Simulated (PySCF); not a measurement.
What different calculations give for HGeI (SMILES [GeH][I])

**Molecular properties.** Dipole moment: 2.06 D (HF/def2-TZVPD, PySCF) [1]. Dipole moment: 1.73 D (ωB97X/def2-TZVPD, PySCF) [1]. Highest occupied level: -9.18 eV (HF/def2-TZVPD, PySCF) [1]. Highest occupied level: -9.04 eV (ωB97X/def2-TZVPD, PySCF) [1]. Mean static polarisability: 71.9 bohr³ (HF/def2-TZVPD, PySCF) [1]. Mean static polarisability: 74.1 bohr³ (ωB97X/def2-TZVPD, PySCF) [1]. Orbital gap: 8.88 eV (HF/def2-TZVPD, PySCF) [1]. Orbital gap: 7.73 eV (ωB97X/def2-TZVPD, PySCF) [1].

[1] gas phase, geometry PBE-D3(BJ)/def2-TZVP.

Levels differ between rows, so values are not all on one footing.
